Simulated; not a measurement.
Data:

Re$_{2}$B:
```cif
data_B2Re4
_chemical_formula_sum 'Re4 B2'
_space_group_name_H-M_alt 'P 1'
_space_group_IT_number 1
_cell_length_a 3.50473
_cell_length_b 3.50473
_cell_length_c 5.93957
_cell_angle_alpha 90.000
_cell_angle_beta 90.000
_cell_angle_gamma 90.000
loop_
_space_group_symop_operation_xyz
  'x, y, z'
loop_
_atom_site_label
_atom_site_type_symbol
_atom_site_fract_x
_atom_site_fract_y
_atom_site_fract_z
_atom_site_occupancy
Re1 Re 0.00000 0.00000 0.00000 1
Re2 Re 0.50000 0.50000 0.00000 1
Re3 Re 0.50000 0.00000 0.34901 1
Re4 Re 0.00000 0.50000 0.65099 1
B1 B 0.50000 0.00000 0.71190 1
B2 B 0.00000 0.50000 0.28810 1
```

This is the PBEsol-relaxed structure.

Problem. All from plane-wave PAW PBEsol, unless another level is named. Estimate the bulk modulus (Birch–Murnaghan fit).

Solution. 339 GPa.

Problem. And the highest zone-centre frequency?

Solution. 605 cm^-1.

Space group P4/nmm. A made-up cell: these elements were put on the sites of a structure type; neither database checked (COD, Materials Project) lists it. Whether it is the stable phase at ambient conditions was not checked. The PBEsol relaxation kept the symmetry of its start; of distortions, only those at the zone centre were tested. The run is not spin-polarised. As this level gives no gap, phonon frequencies hold no LO–TO term and depend on the k-mesh and smearing (Fermi–Dirac, 0.1 eV here). Scalar-relativistic: spin–orbit coupling is off unless named, which matters more the heavier the elements.

Potentials: the earlier of the program's two PAW sets. The files were generated under PBE; for other functionals the program regenerates the frozen cores, and for LDA and PBEsol the local potential too.
